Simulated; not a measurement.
**Tl2Hg2PdCl8 — 201Hg nuclear quadrupole resonance**

Cell: a computed structure from the Materials Project (it need not be an observed phase), taken as it stands.

```cif
data_Tl2Hg2PdCl8
_symmetry_space_group_name_H-M 'C2/m'
_symmetry_Int_Tables_number 12
_cell_length_a 11.5904
_cell_length_b 6.9591
_cell_length_c 10.1497
_cell_angle_alpha 90.000
_cell_angle_beta 108.995
_cell_angle_gamma 90.000
loop_
_atom_site_label
_atom_site_type_symbol
_atom_site_symmetry_multiplicity
_atom_site_Wyckoff_symbol
_atom_site_fract_x
_atom_site_fract_y
_atom_site_fract_z
Tl Tl 4 i 0.3966 0.0000 0.1582
Hg Hg 4 i 0.1340 0.0000 0.4002
Pd Pd 2 a 0.0000 0.0000 0.0000
Cl6 Cl 8 j 0.6338 0.7356 0.1259
Cl8 Cl 4 i 0.3469 0.0000 0.5017
Cl10 Cl 4 i 0.9201 0.0000 0.3086
```

One atom of each set is listed; the run and its k-mesh use a cell of 13 atoms with edges of 6.76, 6.76, 10.15 Å.

Computed with an electronic-structure code: DFT, r2SCAN, plane waves and PAW, scalar-relativistic, 500 eV cutoff, Γ-centred 5×5×3 k-points, Fermi–Dirac smearing 0.02 eV.

201Hg: I = 3/2, Q = 387.0 mb (year-2017 value). Static lattice, zero field.

(1) At which frequencies do the 201Hg NQR lines lie?

Results:

(1) For I = 3/2 there is one line, ν = (|C_Q|/2)(1 + η²/3)^½.

| site | atoms | V_zz (10²¹ V/m²) | C_Q (MHz) | η | line frequencies (MHz) |
| --- | --- | --- | --- | --- | --- |
| Hg | 2 | -52.6 | -492 | 0.20 | 247.8 |

At Hg V_zz points along the line of its two bonds (within 1°).

The largest force is 0.3 eV/Å, so the atoms aren't at the calculated equilibrium and relaxing them would move these values. Spin–orbit coupling is left out, which by the program's warning shifts gradients at and beside Hg by some per cent, and by up to a factor of two.

Time and hardware: the run behind this (13 atoms in its input) needed 2.2 min of wall time on one thread of Intel Xeon Platinum 8259CL (Skylake/Cascade Lake). Command: `dft run input.yaml --threads 1 --pin off --max-ram 2560MiB --backend cpu --events-out ev --progress --plain --runs-dir out`. The host was shared, and the program was a development build.
